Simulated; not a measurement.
AlN (wurtzite, space group No. 186) under volume change, the unnamed program at the LDA level (PAW), shape and atoms relaxed at each volume.

```tsv
V (Å³/atom)	E − E(relaxed) (meV/atom)	P (GPa)	gap on the k-mesh (eV)
9.292	63.0	23.64	5.06
9.598	26.6	14.61	4.94
9.904	6.4	6.77	4.68
10.211	0.0	0.00	4.42
10.517	(withheld)	(withheld)	(withheld)
10.823	22.0	-10.94	3.93
11.130	(withheld)	(withheld)	(withheld)
```

Question: What belongs in the gaps?

Answer: 
- 11.130, E − E(relaxed) (meV/atom): 47.1
- 11.130, P (GPa): -15.32
- 11.130, gap on the k-mesh (eV): 3.69
- 10.517, E − E(relaxed) (meV/atom): 5.8
- 10.517, P (GPa): -5.88
- 10.517, gap on the k-mesh (eV): 4.16

Question: What does a third-order Birch–Murnaghan fit give for V₀, B₀ and B′?

Answer: V₀ = 10.21 Å³/atom, B₀ = 210 GPa, B′ = 3.8.

Space group P6_3mc (wurtzite). The LDA relaxation kept the symmetry of its start; phonons on a q-mesh show no instability.

Potentials: the later of the program's two PAW sets.
